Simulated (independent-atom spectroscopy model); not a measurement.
# Ion backscattering of Li₄ZnCd₃

Material: Li₄ZnCd₃, density 5.135 g/cm³ (from a DFT-relaxed cell). Calculated for a thin film: kinematic factor at the mean atomic weight, Rutherford cross section in the laboratory frame with L'Ecuyer screening, area = atoms × cross section. Energy loss, isotope splitting and nuclear resonances are left out, resolution is ideal, and atoms about as light as the ion give no peak.

Conditions: 1.5 MeV ⁴He ions, scattering angle 170°.

| energy (keV) | assignment | relative intensity | kinematic factor | cross section (b/sr) |
| --- | --- | --- | --- | --- |
| 110 | Li | 0.24 | 0.0733 | 0.00947 |
| 1176 | Zn | 13.0 | 0.7840 | 2.08 |
| 1302 | Cd | 100.0 | 0.8681 | 5.31 |
